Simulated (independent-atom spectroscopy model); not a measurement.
## Neutron scattering length density of InAgP₂S₆

Material: InAgP₂S₆, density 3.507 g/cm³ (from a DFT-relaxed cell). Computed from tabulated neutron scattering lengths and cross sections; absorption goes as the wavelength, and magnetic scattering is left out. The compound holds a resonant absorber, so the scattering length and the 1/v rule are uncertain.

Wavelength 4.75 Å.

| Property | Result |
| --- | --- |
| Scattering length density | 1.65 × 10⁻⁶ Å⁻² |
| Critical q | 0.00911 Å⁻¹ |
| Absorption coefficient | 3.05 cm⁻¹ |
| Incoherent coefficient | 0.00519 cm⁻¹ |
| N × coherent cross section (no crystal structure) | 0.0851 cm⁻¹ |
| 1/e length, absorption and incoherent | 3.28 mm |
| X-ray scattering length density at Cu Kα (rₑNΣf₁, Henke) | 28.1 × 10⁻⁶ Å⁻² |
